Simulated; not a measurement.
NiSe:
```
CELL_PARAMETERS angstrom
      5.00993     2.89249     1.11324
     -5.00993     2.89249     1.11324
      0.00000    -5.78497     1.11324
ATOMIC_POSITIONS crystal
  Ni 0.73672 0.99308 0.99308
  Ni 0.99308 0.73672 0.99308
  Ni 0.99308 0.99308 0.73672
  Se 0.61449 0.27532 0.27532
  Se 0.27532 0.61449 0.27532
  Se 0.27532 0.27532 0.61449
```

Relaxed with PBE. Special points in fractions of this cell's reciprocal vectors: Γ (0.000, 0.000, 0.000); L (0.500, 0.000, 0.000); T (0.500, -0.500, 0.500); P0 (0.191, -0.809, 0.191); P2 (0.191, 0.191, 0.191); F (0.500, -0.500, 0.000).

Task: List the band energies nearest the Fermi level at these points for DFT-PBE with PAW potentials.

Result: In eV from the Fermi level; about four levels below and three above (degenerate sets whole), none deeper than 8.9 eV; points with the same levels are listed once.

| k | below | above |
|---|---|---|
| Γ | -1.40 -1.40 -0.74 -0.16 | 0.85 0.85 1.02 1.02 |
| L | -1.36 -1.31 -1.03 -0.96 | 0.35 0.60 0.91 |
| T | -1.44 -1.44 -1.22 -0.73 -0.73 | 0.27 0.27 1.54 |
| P0 | -1.38 -1.08 -0.69 -0.69 | 0.22 0.22 0.67 |
| F | -1.40 -0.93 -0.83 -0.12 | 0.81 1.14 1.52 |

Space group R3m. The first step of the workflow began from a Materials Project structure, measured or hypothetical; the Crystallography Open Database copy checked does not list it. COD files the formula under space group No. 194, so this cell is another polymorph or a model. Its standing as an ambient phase is unchecked. Symmetry was held in the PBE relaxation; its stability against distortions is not shown here. The run is not spin-polarised. Scalar-relativistic: spin–orbit coupling is off unless named, which matters more the heavier the elements.

Potentials: the later of the program's two PAW sets.
